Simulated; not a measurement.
Input file for the program:

Input:
```yaml
crystal:
  lattice:
    - [7.5071030319, 2.017028393, 0.0]
    - [-7.5071030319, 2.017028393, 0.0]
    - [-0.7614771792, 0.0, 10.1369058302]
  atoms:
    - { symbol: Te, position: [0.0408374419, 0.9591625581, 0.28913284] }
    - { symbol: Te, position: [0.9591625581, 0.0408374419, 0.71086716] }
    - { symbol: Te, position: [0.7781498304, 0.2218501696, 0.3330558525] }
    - { symbol: Te, position: [0.2218501696, 0.7781498304, 0.6669441475] }
    - { symbol: Te, position: [0.3681899872, 0.6318100128, 0.0283606994] }
    - { symbol: Te, position: [0.6318100128, 0.3681899872, 0.9716393006] }
    - { symbol: As, position: [0.621952567, 0.378047433, 0.4343238039] }
    - { symbol: As, position: [0.378047433, 0.621952567, 0.5656761961] }
    - { symbol: As, position: [0.2073219116, 0.7926780884, 0.1410623523] }
    - { symbol: As, position: [0.7926780884, 0.2073219116, 0.8589376477] }
kpoints:
  mp_grid: { grid: [7, 7, 3] }
hamiltonian:
  xc: r2scan
  pseudopotentials: { paw: { folder: ./paw }, kind: paw }
scf:
  occupations: { method: gaussian, width: 0.01 }
relax:
  f_tol: 0.01
  max_steps: 60
  cell: { stress_tol: 0.008 }
output: { eigenvalues: true }
```

Output (shortened):

```
Pseudopotential: Te, paw, valence charge 16
Pseudopotential: As, paw, valence charge 15
Functional definition: r2SCAN
Crystal: 10 atoms, lattice volume = 306.987 Å³
Basis set: ecut = 500 eV, 7797 PW (Γ), exchange–correlation on 240×240×300 points (64 copies of the dense FFT grid, shifted against one another)
Bands: 94, of which v1, the nominal top of the filled ones, is band 78 counted from 1 (77 counted from 0)
Symmetry: 4 space group operations
Space group: C2/m (ITA 12), of the structure as read, at distance tolerance 6.7e-5 Å
k-points: 44 of 147
SCF 1 converged in 9 iterations: F = -61427.769073 eV  dr2 = 7.88e-8
relax step   1: F+E_penalty+E_count = -61427.76907340 eV  Δ(F+E_penalty+E_count) = +0.000e0 eV  max|allowed force component| = 8.733e-3 eV/Å  Δτ_max = 0.0000 Å  P = +0.002 GPa  Ω = 306.987 Å³  (9 SCF iters, dr2 threshold 1.00e-7 eV, accepted)
Crystal: 10 atoms, lattice volume = 307.271 Å³
SCF 2 converged in 8 iterations: F = -61427.768751 eV  dr2 = 2.86e-9
relax step   2: F+E_penalty+E_count = -61427.76875090 eV  Δ(F+E_penalty+E_count) = +3.225e-4 eV  max|allowed force component| = 2.741e-2 eV/Å  Δτ_max = 0.0222 Å  P = -0.044 GPa  Ω = 307.271 Å³  energy of the carried Pulay correction = -2.363e-5 eV  (8 SCF …
Crystal: 10 atoms, lattice volume = 307.287 Å³
Basis set: ecut = 500 eV, 7805 PW (Γ), exchange–correlation on 240×240×300 points (64 copies of the dense FFT grid, shifted against one another)
SCF 3 converged in 11 iterations: F = -61427.769392 eV  dr2 = 2.22e-12
relax step   3: F+E_penalty+E_count = -61427.76939170 eV  Δ(F+E_penalty+E_count) = -3.183e-4 eV  max|allowed force component| = 9.614e-3 eV/Å  Δτ_max = 0.0108 Å  P = -0.017 GPa  Ω = 307.287 Å³  energy of the carried Pulay correction = -2.525e-5 eV  (11 SCF iters, accepted)
Crystal: 10 atoms, lattice volume = 307.422 Å³
SCF 4 converged in 7 iterations: F = -61427.769396 eV  dr2 = 3.58e-10
relax step   4: F+E_penalty+E_count = -61427.76939643 eV  Δ(F+E_penalty+E_count) = -4.723e-6 eV  max|allowed force component| = 1.135e-2 eV/Å  Δτ_max = 0.0026 Å  P = -0.026 GPa  Ω = 307.422 Å³  energy of the carried Pulay correction = -3.699e-5 eV  (7 SCF …
Crystal: 10 atoms, lattice volume = 307.374 Å³
Basis set: ecut = 500 eV, 7801 PW (Γ), exchange–correlation on 240×240×300 points (64 copies of the dense FFT grid, shifted against one another)
SCF 5 converged in 6 iterations: F = -61427.769459 eV  dr2 = 1.86e-9
relax step   5: F+E_penalty+E_count = -61427.76945937 eV  Δ(F+E_penalty+E_count) = -6.294e-5 eV  max|allowed force component| = 3.970e-3 eV/Å  Δτ_max = 0.0021 Å  P = -0.001 GPa  Ω = 307.374 Å³  energy of the carried Pulay correction = -3.255e-5 eV  (6 SCF …
Crystal: 10 atoms, lattice volume = 307.570 Å³
SCF 6 converged in 8 iterations: F = -61427.769456 eV  dr2 = 2.25e-11
relax step   6: F+E_penalty+E_count = -61427.76945557 eV  Δ(F+E_penalty+E_count) = +3.802e-6 eV  max|allowed force component| = 2.372e-3 eV/Å  Δτ_max = 0.0029 Å  P = -0.001 GPa  Ω = 307.570 Å³  energy of the carried Pulay correction = -4.919e-5 eV  (8 SCF …
Crystal: 10 atoms, lattice volume = 307.570 Å³
SCF 7 converged in 7 iterations: F = -61427.769509 eV  dr2 = 4.27e-13
relax step   7: F+E_penalty+E_count = -61427.76950856 eV  Δ(F+E_penalty+E_count) = -5.299e-5 eV  max|allowed force component| = 2.370e-3 eV/Å  Δτ_max = 0.0000 Å  P = -0.001 GPa  Ω = 307.570 Å³  stress off target by 5.97e-3 GPa  SCF on the basis re-selected at …
SCF converged after 7 iterations
Free energy (F): -61427.769509 eV
Harris-Foulkes:  -61427.769509 eV  (|F-HF|=7.28e-12)
Internal energy: -61427.769509 eV  (E = F + TS)
E sigma→0 (E₀):  -61427.769509 eV
Fermi energy:    8.143926 eV
--- Per-component energies (eV) ---
  E_band       = -2826.000005
  E_kinetic    = 1409.433105
  E_local      = -19724.376926  (includes V_loc(G=0)·N_el)
  E_nonlocal   = -1179.275691
  E_hartree    = 10254.661069
  E_xc         = -939.221088
  E_vxc        = -959.622492  (∫ρ·V_xc dr)
  E_paw        = -36268.654262  (= ΣΔE_a)
  E_vpaw       = -2937.527014  (= ΣTr[D̂ρ^β])
  E_aug_tail   = 0.000191  (compensation charges beyond the density's cutoff)
  E_vtau       = 56.046701  (kinetic-family band-sum trace: ∫τ·v_τ [+ j·A + Jᵃ·Aᵃ] dr)
  E_ewald      = -14976.215570
  E_core_change = -4.120336  (= ΣΔE_core)
  E_smearing   =  0.000000  (= −TS)
  E_closure    =  0.000000  (closes the sum)
  Σ components = -61427.769509   (vs F -61427.769509, Δ=0.00e0)
--- Forces (eV/Å), atoms counted from 1 ---
  atom   1  Te    -0.00037015     0.00000000    -0.00236975
  atom   2  Te     0.00037015     0.00000000     0.00236975
  atom   3  Te    -0.00053599     0.00000000     0.00078746
  atom   4  Te     0.00053599     0.00000000    -0.00078746
  atom   5  Te     0.00069631     0.00000000     0.00117841
  atom   6  Te    -0.00069631     0.00000000    -0.00117841
  atom   7  As     0.00094774     0.00000000     0.00135271
  atom   8  As    -0.00094774     0.00000000    -0.00135271
  atom   9  As     0.00109702     0.00000000     0.00019995
  atom  10  As    -0.00109702     0.00000000    -0.00019995
  max |Σ_I F_I| component: 0.00e0 eV/Å
--- Stress (GPa, compression-positive) ---
       -0.004906       0.000000       0.003278
        0.000000      -0.002031       0.000000
        0.003278       0.000000       0.004165
  P = ⅓ Tr σ = -0.0009 GPa (-0.009 kbar)
--- Band table (eV; the first three rows and the last of 44) ---
  k-point 0: bands = ["-29.9318", "-29.9318", "-29.9240", "-29.9240", "-29.8142", "-29.8141", "-29.7813", "-29.7812", "-29.7613", "-29.7612", "-29.7251", "-29.7250", "-29.6852", "-29.6838", "-29.6637", "-29.6624", "-29.6618", "-29.6595", "-29.6480", …
  k-point 1: bands = ["-29.9318", "-29.9318", "-29.9240", "-29.9240", "-29.8142", "-29.8141", "-29.7813", "-29.7812", "-29.7613", "-29.7612", "-29.7251", "-29.7250", "-29.6852", "-29.6838", "-29.6637", "-29.6624", "-29.6618", "-29.6595", "-29.6480", …
  k-point 2: bands = ["-29.9314", "-29.9314", "-29.9232", "-29.9232", "-29.8144", "-29.8143", "-29.7813", "-29.7812", "-29.7613", "-29.7612", "-29.7250", "-29.7249", "-29.6851", "-29.6839", "-29.6634", "-29.6626", "-29.6619", "-29.6595", "-29.6481", …
  k-point 43: bands = ["-29.9318", "-29.9318", "-29.9240", "-29.9240", "-29.8142", "-29.8142", "-29.7813", "-29.7812", "-29.7612", "-29.7611", "-29.7252", "-29.7251", "-29.6852", "-29.6838", "-29.6628", "-29.6624", "-29.6618", "-29.6605", "-29.6483", …
--- Relaxed structure (6 steps of the walk, 5 accepted, 1 SCFs on fresh bases) ---
  F+E_penalty+E_count = -61427.76950856 eV   max|allowed force component| = 2.370e-3 eV/Å   (the final SCF, on the basis selected at the relaxed cell)
  cell:  # Å, volume = 307.5705 Å³
    - [7.515060875289246, 2.015509006699691, 0.01264673328822146]
    - [-7.515060875289246, 2.015509006699691, -0.01264673328822146]
    - [-0.7452073840810585, 0.0, 10.151816155924259]
  atoms:
    - { symbol: Te, position: [0.040432221592246034, 0.959567778407754, 0.28874819580248706] }
    - { symbol: Te, position: [0.959567778407754, 0.040432221592246034, 0.7112518041975132] }
    - { symbol: Te, position: [0.7774862729978081, 0.22251372700219174, 0.33233182479954837] }
    - { symbol: Te, position: [0.22251372700219169, 0.7774862729978083, 0.667668175200452] }
    - { symbol: Te, position: [0.3680369372389531, 0.631963062761047, 0.028315692364469985] }
    - { symbol: Te, position: [0.631963062761047, 0.3680369372389531, 0.9716843076355304] }
    - { symbol: As, position: [0.6212831701258094, 0.37871682987419064, 0.4332511951089777] }
    - { symbol: As, position: [0.37871682987419064, 0.6212831701258094, 0.5667488048910224] }
    - { symbol: As, position: [0.20739075272004226, 0.7926092472799577, 0.14084361415115107] }
    - { symbol: As, position: [0.7926092472799577, 0.20739075272004226, 0.8591563858488492] }
```

Cost: around 17 core-minutes (rough) on shared cores.

The first step of the workflow began from a Materials Project structure, measured or hypothetical; the Crystallography Open Database files this formula in space group No. 12, but the cells were not matched. Its standing as an ambient phase is unchecked. The r²SCAN relaxation kept the symmetry of its start; its stability against distortions is not shown here. A crystal of weakly bound chains computed without a dispersion correction: the cell and the soft elastic constants depend strongly on that. Scalar-relativistic: spin–orbit coupling is off unless named, which matters more the heavier the elements.

Potentials: the earlier of the program's two PAW sets. The files were generated under PBE; for other functionals the program regenerates the frozen cores, and for LDA and PBEsol the local potential too.

The program is a plane-wave DFT code.
